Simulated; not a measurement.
## What moves the field gradients of Na₃ScBr₆?

Cell of run 1: a computed structure from the Materials Project (it need not be an observed phase).

```cif
data_Na3ScBr6
_symmetry_space_group_name_H-M 'P-31c'
_symmetry_Int_Tables_number 163
_cell_length_a 7.2385
_cell_length_b 7.2385
_cell_length_c 13.1410
_cell_angle_alpha 90.000
_cell_angle_beta 90.000
_cell_angle_gamma 120.000
loop_
_atom_site_label
_atom_site_type_symbol
_atom_site_symmetry_multiplicity
_atom_site_Wyckoff_symbol
_atom_site_fract_x
_atom_site_fract_y
_atom_site_fract_z
Na1 Na 4 f 0.6667 0.3333 0.4665
Na5 Na 2 a 0.0000 0.0000 0.7500
Sc Sc 2 c 0.6667 0.3333 0.7500
Br Br 12 i 0.3640 0.3213 0.8701
```

One atom of each set is listed.

All runs are DFT with the program (plane waves and PAW, scalar-relativistic unless spin–orbit coupling is named, Γ-centred meshes, Fermi–Dirac smearing where given) in this cell.

Run 1: PBE, atoms as given; 420 eV, 5×5×2 k-points, smearing 0.02 eV.
Run 2: r2SCAN, atoms as given; 500 eV, 5×5×2 k-points, smearing 0.02 eV.
Run 3: PBEsol, atoms as given; 420 eV, 5×5×2 k-points, smearing 0.02 eV.

```csv
run,Sc V_zz (η),Br V_zz (η)
1,-0.34 (0.00),11.49 (0.52)
2,?,?
3,-0.33 (0.00),11.32 (0.54)
```

V_zz in 10²¹ V/m²; 2 of the 4 sets of like atoms are followed.

Problem. Estimate the row of run 2.

Solution. Sc: -0.31 (0.00); Br: 11.31 (0.46). It lies nearest to run 1, from whose tensors on these sites it differs by 0.49 at most (largest principal value of the difference, on Br).

Time and hardware: 3 timed runs behind this (inputs of 20 atoms) took 43 to 86 s of wall time each, on one thread of Arm Neoverse V2. Launch command: `dft run input.yaml --threads 1 --pin off --max-ram 2560MiB --backend cpu --events-out ev --progress --plain --runs-dir out`. The hosts were shared with other jobs. The program was a development build.
